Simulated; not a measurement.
**Na₃Re₂Te₂ and its competing phases**

Method: DFT PBE, scalar-relativistic, plane waves, PAW. All cells share a 420 eV cutoff and Γ-centred k meshes spaced about 0.3 Å⁻¹ or finer (0.25 for metals, 2π included). No spin polarisation.

Formation energies are uncorrected and refer to the elements' standard structures at the same level.

Temperature and zero-point effects are left out. Spin–orbit coupling, which can matter for Re and Te, is left out. The reference form of Te is held partly by dispersion forces, which this level lacks.

The competitors are the elements and 2 reference phases of this chemical system (from databases or known types: Na2Te, NaTe3), relaxed at the same level; some compounds that the part of the Crystallography Open Database at hand lists (Re2Te5) aren't among them, so the margin is a lower bound.

The candidate was reached from: Ho2Al3Si2 type (C2/m).

```
Na Re Te
1.0
     5.04265   -2.34048    0.00000
     5.04265    2.34048    0.00000
    -1.35658    0.00000    6.81222
Na Re Te
3 2 2
Cartesian
  3.3993 0.0000 1.6741
  5.3294 0.0000 5.1382
  0.0000 0.0000 0.0000
  0.4614 0.0000 3.1298
  8.2673 0.0000 3.6824
  6.3531 0.0000 1.8152
  2.3756 0.0000 4.9970
```

The lowest competing mixture at this composition:

| phase | space group | source | share of atoms | ΔE_f (eV/atom) |
| --- | --- | --- | --- | --- |
| Re | - | element | 0.2857 | -0.0017 |
| Na2Te | Fm-3m (No. 225) | COD | 0.6000 | -0.940 |
| NaTe3 | P-3c1 (No. 165) | Materials Project | 0.1143 | -0.389 |

The lowest database cell of Re (-0.0017) lies slightly below the reference, hence the non-zero entry.

Q: What are the hull's energy here, the candidate's formation energy and its margin?

A: The hull lies at -0.609 eV/atom, the weighted sum of the last column. The candidate has 0.171 eV/atom, which is at least 0.78 eV/atom above it. A phase this far over the hull is unlikely to be made.
